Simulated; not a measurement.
LaN:
```cif
data_La2N2
_chemical_formula_sum 'La2 N2'
_space_group_name_H-M_alt 'P63mc'
_space_group_IT_number 186
_space_group_name_Hall 'P 6c -2c'
_cell_length_a 4.11502
_cell_length_b 4.11502
_cell_length_c 5.81169
_cell_angle_alpha 90.000
_cell_angle_beta 90.000
_cell_angle_gamma 120.000
loop_
_atom_site_label
_atom_site_type_symbol
_atom_site_symmetry_multiplicity
_atom_site_Wyckoff_symbol
_atom_site_fract_x
_atom_site_fract_y
_atom_site_fract_z
_atom_site_occupancy
La1 La 2 b 0.66667 0.33333 0.49497 1
N1 N 2 b 0.33333 0.66667 0.41503 1
```

Relaxed at zero pressure with PBEsol in a plane-wave PAW code.

Question: The volume is lowered by 9 % and shape and atoms relax at that volume. What pressure results, and how do the axes share the change?

Answer: 10.3 GPa; a -1.2 %, b -1.2 %, c -6.9 %; the energy rises by 55 meV/atom.

Question: The gap sampled on the k-mesh is 1.00 eV before. And after?

Answer: 0.91 eV.

Question: Give the new structure.

Answer: 
Space group P6₃mc (No. 186); a = b = 4.0677 Å, c = 5.4125 Å, α = β = 90.00°, γ = 120.00°

| atom | site | symmetry | x | y | z |
|---|---|---|---|---|---|
| La | 2b | 3m. | 0.6667 | 0.3333 | 0.4821 |
| N | 2b | 3m. | 0.3333 | 0.6667 | 0.4279 |

The phase is kept; no other phase was compared at this pressure.

Space group P6_3mc. The first step of the workflow began from a Materials Project structure, measured or hypothetical; the Crystallography Open Database copy checked does not list it. COD files the formula under space group No. 225. Its standing as an ambient phase is unchecked. The PBEsol relaxation kept the symmetry of its start; its stability against distortions is not shown here. Scalar-relativistic: spin–orbit coupling is off unless named, which matters more the heavier the elements.

Potentials: the later of the program's two PAW sets.
